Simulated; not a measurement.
Input file for the unnamed code:

Unnamed-code input:
```yaml
crystal:
  lattice:
    - [0.0, 2.9024447675, 2.9024447675]
    - [2.9024447675, 0.0, 2.9024447675]
    - [2.9024447675, 2.9024447675, 0.0]
  atoms:
    - { symbol: Sb, position: [0.0, 0.0, 0.0] }
    - { symbol: Ga, position: [0.5, 0.5, 0.5] }
kpoints:
  mp_grid: { grid: [12, 12, 12] }
basis: { xc_grid: 2 }
hamiltonian:
  xc: pbe
  pseudopotentials: { paw: { folder: ./paw }, kind: paw }
scf:
  occupations: { method: gaussian, width: 0.05 }
relax:
  f_tol: 0.01
  max_steps: 60
  cell: { stress_tol: 0.008 }
output: { eigenvalues: true }
```

Output (shortened):

```
Relaxation: its limit of steps is 60 (relax.max_steps)
Pseudopotentials: kind: paw
Pseudopotential: Sb, paw, valence charge 15
Pseudopotential: Ga, paw, valence charge 13
Functional definition: PBE
Crystal: 2 atoms, lattice volume = 48.901 Å³
Basis set: ecut = 420 eV, 941 PW (Γ), exchange–correlation on 60×60×60 points (8 copies of the dense FFT grid, shifted against one another)
Bands: 18, of which v1, the nominal top of the filled ones, is band 14 counted from 1 (13 counted from 0)
Symmetry: 48 space group operations
Space group: Fm-3m (ITA 225), of the structure as read, at distance tolerance 3.7e-5 Å
k-points: 72 of 1728
Initial density: superposition of atomic densities (chi_scale 0.1, normalization cell, long waves kept (reshape's long-wave potential 0.00 eV rms))
Initial wavefunctions: pseudopotential atomic-orbital guess
Eigensolver: davidson
Functional: x = pbe(κ = 0.804, μ = 0.2195149727645171), c = pbe(β = 0.06672455060314922)
SCF iter   1: F=—  HF=-10267.549261 eV  |F-HF|=—  |Δ(HF+E_count)|=         —  Δρ=2.44e-2  dr2=1.87e-1  ethr=3.10e-3  ⟨swp⟩=6.1  Hψ=6651  notcnv=0
all-band conjugate gradients solve this SCF's bands
preconditioner: auto → Kerker (q_TF=auto, 2.486 Å⁻¹)
SCF iter   2: F=—  HF=-10267.520295 eV  |F-HF|=—  |Δ(HF+E_count)|=   2.90e-2  Δρ=1.43e-2  dr2=6.76e-2  ethr=6.69e-4  ⟨swp⟩=2.1  Hψ=2156  notcnv=0  defer=12
SCF iter   3: F=—  HF=-10267.508359 eV  |F-HF|=—  |Δ(HF+E_count)|=   1.19e-2  Δρ=2.06e-3  dr2=1.95e-3  ethr=2.41e-4  ⟨swp⟩=3.1  Hψ=2417  notcnv=0  defer=12
SCF iter   4: F=—  HF=-10267.508394 eV  |F-HF|=—  |Δ(HF+E_count)|=   3.53e-5  Δρ=1.27e-3  dr2=4.72e-4  ethr=6.97e-6  ⟨swp⟩=2.0  Hψ=2157  notcnv=0  defer=12
SCF iter   5: F=—  HF=-10267.508334 eV  |F-HF|=—  |Δ(HF+E_count)|=   6.01e-5  Δρ=4.85e-4  dr2=1.09e-4  ethr=1.68e-6  ⟨swp⟩=2.0  Hψ=1703  notcnv=0  defer=12
SCF iter   6: F=—  HF=-10267.508407 eV  |F-HF|=—  |Δ(HF+E_count)|=   7.30e-5  Δρ=1.52e-4  dr2=1.50e-5  ethr=3.90e-7  ⟨swp⟩=2.0  Hψ=1473  notcnv=0  defer=12
SCF iter   7: F=—  HF=-10267.508418 eV  |F-HF|=—  |Δ(HF+E_count)|=   1.09e-5  Δρ=3.58e-5  dr2=1.08e-6  ethr=5.35e-8  ⟨swp⟩=2.5  Hψ=1913  notcnv=0  defer=12
SCF iter   8: F=-10267.508419 eV  HF=-10267.508419 eV  |F-HF|=4.75e-9  |Δ(HF+E_count)|=   5.25e-7  Δρ=8.96e-6  dr2=2.87e-8  ethr=3.57e-10  ⟨swp⟩=4.6  Hψ=5869  notcnv=0
SCF 1 converged in 8 iterations: F = -10267.508419 eV  dr2 = 2.87e-8
relax step   1: F+E_penalty+E_count = -10267.50841852 eV  Δ(F+E_penalty+E_count) = +0.000e0 eV  max|allowed force component| = 0.0 eV/Å  Δτ_max = 0.0000 Å  P = -0.193 GPa  Ω = 48.901 Å³  (8 SCF iters, dr2 threshold 1.00e-7 eV, accepted)
density extrapolation: transplant  |δρ|_rms = 2.308e-2 e/Å³  SAD shift = 6.810e-3 e/Å³
Crystal: 2 atoms, lattice volume = 48.648 Å³
Initial density: handed on by an earlier stage of this run
Initial wavefunctions: those handed on with the density
iter 1 solved again at ethr=3.53e-8 eV; its pass at ethr=3.10e-3 eV (dr2=9.87e-6 eV) is discarded
SCF iter   1: F=—  HF=-10267.508541 eV  |F-HF|=—  |Δ(HF+E_count)|=         —  Δρ=1.34e-4  dr2=6.72e-6  ethr=3.53e-8  ⟨swp⟩=3.1  Hψ=8421  notcnv=0
preconditioner: auto → Kerker (q_TF=auto, 2.488 Å⁻¹)
SCF iter   2: F=—  HF=-10267.508543 eV  |F-HF|=—  |Δ(HF+E_count)|=   1.97e-6  Δρ=8.46e-5  dr2=2.97e-6  ethr=2.40e-8  ⟨swp⟩=1.0  Hψ=1296  notcnv=0
SCF iter   3: F=—  HF=-10267.508544 eV  |F-HF|=—  |Δ(HF+E_count)|=   9.43e-7  Δρ=1.67e-5  dr2=2.19e-7  ethr=1.06e-8  ⟨swp⟩=2.2  Hψ=1616  notcnv=0
SCF iter   4: F=-10267.508544 eV  HF=-10267.508544 eV  |F-HF|=2.89e-8  |Δ(HF+E_count)|=   8.54e-8  Δρ=1.35e-5  dr2=7.85e-8  ethr=3.33e-10  ⟨swp⟩=6.1  Hψ=5946  notcnv=0
SCF 2 converged in 4 iterations: F = -10267.508544 eV  dr2 = 7.85e-8
relax step   2: F+E_penalty+E_count = -10267.50854405 eV  Δ(F+E_penalty+E_count) = -1.255e-4 eV  max|allowed force component| = 0.0 eV/Å  Δτ_max = 0.0000 Å  P = +0.091 GPa  Ω = 48.648 Å³  energy of the carried Pulay correction = +4.369e-5 eV  (4 SCF iters, dr2 threshold 9.32e-8 eV, accepted)
density extrapolation: transplant  |δρ|_rms = 2.319e-2 e/Å³  SAD shift = 2.175e-3 e/Å³
Crystal: 2 atoms, lattice volume = 48.729 Å³
iter 1 solved again at ethr=3.53e-9 eV; its pass at ethr=3.10e-3 eV (dr2=9.88e-7 eV) is discarded
SCF iter   1: F=—  HF=-10267.508552 eV  |F-HF|=—  |Δ(HF+E_count)|=         —  Δρ=4.92e-5  dr2=7.04e-7  ethr=3.53e-9  ⟨swp⟩=3.1  Hψ=8399  notcnv=0
preconditioner: auto → Kerker (q_TF=auto, 2.488 Å⁻¹)
SCF iter   2: F=—  HF=-10267.508553 eV  |F-HF|=—  |Δ(HF+E_count)|=   1.07e-6  Δρ=2.66e-5  dr2=2.19e-7  ethr=2.51e-9  ⟨swp⟩=2.2  Hψ=1855  notcnv=0
SCF iter   3: F=—  HF=-10267.508553 eV  |F-HF|=—  |Δ(HF+E_count)|=   5.92e-8  Δρ=1.13e-5  dr2=4.52e-8  ethr=7.83e-10  ⟨swp⟩=2.0  Hψ=1813  notcnv=0
SCF iter   4: F=-10267.508553 eV  HF=-10267.508553 eV  |F-HF|=2.72e-9  |Δ(HF+E_count)|=   2.49e-8  Δρ=2.80e-6  dr2=4.74e-9  ethr=7.35e-11  ⟨swp⟩=5.0  Hψ=4780  notcnv=0
SCF 3 converged in 4 iterations: F = -10267.508553 eV  dr2 = 4.74e-9
relax step   3: F+E_penalty+E_count = -10267.50855279 eV  Δ(F+E_penalty+E_count) = -8.743e-6 eV  max|allowed force component| = 0.0 eV/Å  Δτ_max = 0.0000 Å  P = -0.001 GPa  Ω = 48.729 Å³  energy of the carried Pulay correction = +2.975e-5 eV  (4 SCF iters, dr2 threshold 2.06e-8 eV, accepted)
Crystal: 2 atoms, lattice volume = 48.729 Å³
Initial wavefunctions: pseudopotential atomic-orbital guess (no wavefunctions were taken with the density)
iter 1 solved again at ethr=2.32e-7 eV; its pass at ethr=3.10e-3 eV (dr2=6.48e-5 eV) is discarded
SCF iter   1: F=—  HF=-10267.508523 eV  |F-HF|=—  |Δ(HF+E_count)|=         —  Δρ=4.68e-6  dr2=9.08e-9  ethr=2.32e-7  ⟨swp⟩=3.4  Hψ=10443  notcnv=0
preconditioner: auto → Kerker (q_TF=auto, 2.488 Å⁻¹)
SCF iter   2: F=—  HF=-10267.508522 eV  |F-HF|=—  |Δ(HF+E_count)|=   1.12e-6  Δρ=4.18e-6  dr2=5.79e-9  ethr=3.24e-11  ⟨swp⟩=3.1  Hψ=3013  notcnv=0
SCF iter   3: F=—  HF=-10267.508522 eV  |F-HF|=—  |Δ(HF+E_count)|=  5.58e-10  Δρ=1.28e-6  dr2=1.11e-9  ethr=2.07e-11  ⟨swp⟩=2.0  Hψ=1825  notcnv=0
SCF iter   4: F=—  HF=-10267.508522 eV  |F-HF|=—  |Δ(HF+E_count)|=  2.00e-11  Δρ=6.39e-7  dr2=3.05e-10  ethr=3.98e-12  ⟨swp⟩=2.0  Hψ=1894  notcnv=0
SCF iter   5: F=—  HF=-10267.508522 eV  |F-HF|=—  |Δ(HF+E_count)|=  1.67e-10  Δρ=2.86e-7  dr2=2.33e-11  ethr=1.09e-12  ⟨swp⟩=2.0  Hψ=2255  notcnv=0
SCF iter   6: F=—  HF=-10267.508522 eV  |F-HF|=—  |Δ(HF+E_count)|=  1.09e-11  Δρ=7.25e-8  dr2=3.56e-12  ethr=8.34e-14 (applied; sched 1.00e-12)  ⟨swp⟩=2.0  Hψ=2296  notcnv=0
SCF iter   7: F=-10267.508522 eV  HF=-10267.508522 eV  |F-HF|=3.64e-12  |Δ(HF+E_count)|=  1.82e-12  Δρ=2.67e-8  dr2=2.94e-13  ethr=1.00e-12  ⟨swp⟩=3.7  Hψ=5577  notcnv=0
SCF 4 converged in 7 iterations: F = -10267.508522 eV  dr2 = 2.94e-13
relax step   4: F+E_penalty+E_count = -10267.50852203 eV  Δ(F+E_penalty+E_count) = +3.076e-5 eV  max|allowed force component| = 0.0 eV/Å  Δτ_max = 0.0000 Å  P =  0.000 GPa  Ω = 48.729 Å³  stress off target by 2.76e-4 GPa  SCF on the basis re-selected at this cell (its energy is not comparable with the rows above)  (7 SCF iters)
basis re-selected at this cell: Δ(F+E_penalty+E_count) = +3.076e-5 eV, ΔP = +0.000 GPa vs the last step
the relaxation is at rest under the 48 symmetry operations that the run kept from its start: a minimum is not shown …
SCF converged after 7 iterations
Free energy (F): -10267.508522 eV
Harris-Foulkes:  -10267.508522 eV  (|F-HF|=3.64e-12)
Internal energy: -10267.507001 eV  (E = F + TS)
E sigma→0 (E₀):  -10267.507762 eV
Entropy (-TS):   -0.001521 eV (-0.760 meV/atom)
Fermi energy:    9.801908 eV
--- Per-component energies (eV) ---
  E_band       = -200.116467
  E_kinetic    = 273.308487
  E_local      = -2877.263827  (includes V_loc(G=0)·N_el)
  E_nonlocal   = 294.023184
  E_hartree    = 1506.591456
  E_xc         = -161.935908
  E_vxc        = -146.349926  (∫ρ·V_xc dr)
  E_paw        = -6531.318047  (= ΣΔE_a)
  E_vpaw       = -757.017230  (= ΣTr[D̂ρ^β])
  E_aug_tail   = -0.000068  (compensation charges beyond the density's cutoff)
  E_ewald      = -2770.912278
  E_smearing   = -0.001521  (= −TS)
  E_closure    = 0.000000  (closes the sum)
  Σ components = -10267.508522   (vs F -10267.508522, Δ=0.00e0)
  [band-id]    e_kinetic+e_local+e_nonlocal+2·e_hartree+e_vxc+e_vpaw+e_augmentation_tail = -200.116468   (vs E_band -200.116467, Δ=-1.30e-6)
--- Forces (eV/Å), atoms counted from 1 ---
  atom   1  Sb     0.00000000     0.00000000     0.00000000
  atom   2  Ga     0.00000000     0.00000000     0.00000000
  max |Σ_I F_I| component: 0.0 eV/Å
--- Stress (GPa, compression-positive) ---
       -0.000276       0.000000       0.000000
        0.000000      -0.000276       0.000000
        0.000000       0.000000      -0.000276
  P = ⅓ Tr σ = -0.0003 GPa (-0.003 kbar)
  The stress holds the Pulay correction. Without it, at fixed plane waves, as pw.x and ABINIT print it: P = -0.0280 GPa
  The stress includes an estimate of the error left by incomplete SCF convergence (largest component 0.0000 GPa).
--- Band table (eV; the first three rows and the last of 72) ---
  k-point 0: bands = ["-19.0395", "-19.0395", "-19.0300", "-19.0300", "-19.0300", "-5.0185", "-5.0185", "-5.0015", "-5.0015", "-5.0015", "-1.9650", "9.5180", "9.9378", "9.9378", "9.9378", "15.9394", "15.9394", "15.9394"]
  k-point 1: bands = ["-19.0395", "-19.0395", "-19.0298", "-19.0296", "-19.0296", "-5.0198", "-5.0198", "-5.0016", "-5.0008", "-5.0008", "-1.8785", "8.3277", "9.9342", "9.9342", "10.8973", "15.4236", "15.4236", "15.5606"]
  k-point 2: bands = ["-19.0394", "-19.0394", "-19.0294", "-19.0284", "-19.0284", "-5.0235", "-5.0235", "-5.0021", "-4.9986", "-4.9986", "-1.6206", "6.8711", "9.9369", "9.9369", "11.6434", "14.4761", "14.4761", "14.8709"]
  k-point 71: bands = ["-19.0426", "-19.0366", "-19.0264", "-19.0264", "-19.0192", "-5.0750", "-5.0267", "-4.9972", "-4.9972", "-4.9794", "1.2700", "4.0274", "5.8188", "5.8188", "11.8719", "13.0669", "16.5534", "16.5534"]
  band table: 18 of 18 bands, residual norms ≤ 1.0e-3 eV
--- Relaxed structure (3 steps of the walk, 3 accepted, 1 SCFs on fresh bases) ---
  F+E_penalty+E_count = -10267.50852203 eV   max|allowed force component| = 0.0 eV/Å   (the final SCF, on the basis selected at the relaxed cell)
to start a new deck from the relaxed geometry:
  cell:  # Å, volume = 48.7290 Å³
    - [0.0, 2.899029184943705, 2.899029184943705]
    - [2.899029184943705, 0.0, 2.899029184943705]
    - [2.899029184943705, 2.899029184943705, 0.0]
  atoms:
    - { symbol: Sb, position: [0.0, 0.0, 0.0] }
    - { symbol: Ga, position: [0.49999999999999994, 0.49999999999999994, 0.49999999999999994] }
```

Cost: roughly 14 core-seconds on shared cores.

The start of the workflow was typed in or built on a structure type; neither database checked (COD, Materials Project) lists it. It is not the phase usual at ambient conditions (space group No. 216). Symmetry was held in the PBE relaxation; its stability against distortions is not shown here. Scalar-relativistic: spin–orbit coupling is off unless named, which matters more the heavier the elements.

Potentials: the earlier of the program's two PAW sets.

The unnamed code is a plane-wave DFT program.
